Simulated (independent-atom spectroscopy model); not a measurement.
# X-ray reflectivity of IrO₂ / Fe / SiC

Model calculation of the specular X-ray reflectivity by Parratt recursion with Névot-Croce roughness and Henke factors; no beam divergence or background; θ is the grazing angle of incidence, not 2θ. Photon energy 10000 eV; layers from the top.

```
layer  density (g/cm³)  thickness (nm)  roughness of its top (nm)
 IrO₂            10.86            17.1                        0.1
   Fe             7.63             7.1                       0.27
  SiC             3.21       substrate                       0.87
```

| θ (°) | log₁₀ R |
| --- | --- |
| 0.08 | -0.01 |
| 0.11 | -0.02 |
| 0.14 | -0.02 |
| 0.17 | -0.03 |
| 0.2 | -0.04 |
| 0.23 | -0.05 |
| 0.26 | -0.06 |
| 0.29 | -0.08 |
| 0.32 | -0.14 |
| 0.35 | -0.42 |
| 0.38 | -0.92 |
| 0.41 | -1.08 |
| 0.44 | -1.44 |
| 0.47 | -1.36 |
| 0.5 | -1.46 |
| 0.53 | -1.96 |
| 0.56 | -2.17 |
| 0.59 | -1.82 |
| 0.62 | -1.83 |
| 0.65 | -2.17 |
| 0.68 | -2.64 |
| 0.71 | -2.46 |
| 0.74 | -2.33 |
| 0.77 | -2.45 |
| 0.8 | -2.66 |
| 0.83 | -2.72 |
| 0.86 | -2.70 |
| 0.89 | -2.83 |
| 0.92 | -3.05 |
| 0.95 | -3.03 |
| 0.98 | -2.88 |
| 1.01 | -2.88 |
| 1.04 | -3.07 |
| 1.07 | -3.37 |
| 1.1 | -3.40 |
| 1.13 | -3.23 |
| 1.16 | -3.18 |
| 1.19 | -3.27 |
| 1.22 | -3.42 |
| 1.25 | -3.53 |

The reflectivity stays below one half from 0.35° on. Away from its ends the grid shows 5 minima deeper than 0.02 in log₁₀ R, and log₁₀ R is -3.5 at 1.25°.
